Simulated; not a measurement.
Structure map: energy, volume and gap of polymorphs

Screening note. Relaxing one composition in several structure types shows which are competitive, which pressure would favour, and how volume and gap change with structure.

The yardstick is MoSi2, MoSi2 or CaC2 type. The reference is the lowest phase computed, which need not be the stable form in nature.

Data:

Where the numbers come from: energy: PBE, total energy at 0 K with the change to a 700 eV cutoff added (comparable within one formula alone); volume per atom: PBE, relaxed cell; gap: PBE; bulk modulus: PBE, equation-of-state fit.

Model: ΔE = E − E_ref; ΔV = V − V_ref; temperature scale ΔE/k_B = 11.605 K/meV × ΔE.

```csv
crystal,E (eV/atom),V (Å³/atom),gap (eV),B₀ (GPa),ΔE (meV/atom),ΔV (Å³/atom),ΔE/k_B (K)
"MoSi2, C54 type, Fddd",−2076.297,13.55,0.00,189,79.0,−0.03,920
"MoSi2, Al2Cu type, I4/mcm",−2075.993,15.42,0.00,171,383.0,1.84,4400
"MoSi2, MoSi2 or CaC2 type, reference",−2076.376,13.58,0.00,204,0.0,0.00,0
"MoSi2, C49 type, Cmcm",−2076.020,13.99,0.00,160,356.0,0.41,4100
"MoSi2, AlB2 type, P6/mmm",−2075.723,14.02,0.00,167,653.0,0.44,7600
"MoSi2, fluorite or antifluorite type",−2075.537,16.74,0.00,129,839.0,3.16,9700
```

Started from generated or typed cells, with no claim that the phase is known: MoSi2, C54 type, Fddd; MoSi2, Al2Cu type, I4/mcm; MoSi2, C49 type, Cmcm; MoSi2, AlB2 type, P6/mmm; MoSi2, fluorite or antifluorite type. No gap (0.00) means none at this level, which can close a small real gap. Spin–orbit coupling is left out unless named.

Worked example:

For MoSi2, Al2Cu type, I4/mcm, step by step:

1. ΔE = 1000 × (−2075.993 − (−2076.376)) = 383.0 meV/atom
2. ΔV = 15.42 − 13.58 = 1.84 Å³/atom
3. ΔE/k_B: 11.605 × 383.0 = 4400 K

Result:

Ranking by ΔE, lowest first: MoSi2, MoSi2 or CaC2 type (0.0 ± 5.0), MoSi2, C54 type, Fddd (79.0 ± 5.0), MoSi2, C49 type, Cmcm (356.0 ± 5.0), MoSi2, Al2Cu type, I4/mcm (383.0 ± 5.0), MoSi2, AlB2 type, P6/mmm (653.0 ± 5.0), MoSi2, fluorite or antifluorite type (839.0 ± 5.0). The ± follows from allowances picked for this note (energy 0.004 eV/atom, 3 meV/atom on the figure itself), carried to first order and added in quadrature, each row's own inputs moving alone; ≈ joins neighbours closer than their two ± added in quadrature.

No row is clearly denser than the reference, so pressure favours none of them.

Caveats:

Vibrational free energy is left out, and phases that were not computed could lie lower. Rows are a sample of the computed phases of this formula. Limits of the draw: a spread of over 30 meV/atom, none over 0.9 eV/atom above the reference, within 8 meV/atom of the lowest or within 3 meV/atom of a neighbour. As a rule kept out of such tables: 4f compounds, open-shell compounds run without a Hubbard term, cells found unstable in the tests at hand, cells close to a higher symmetry, and runs set to a pressure or over 12 % in volume from the crystal's fullest run.
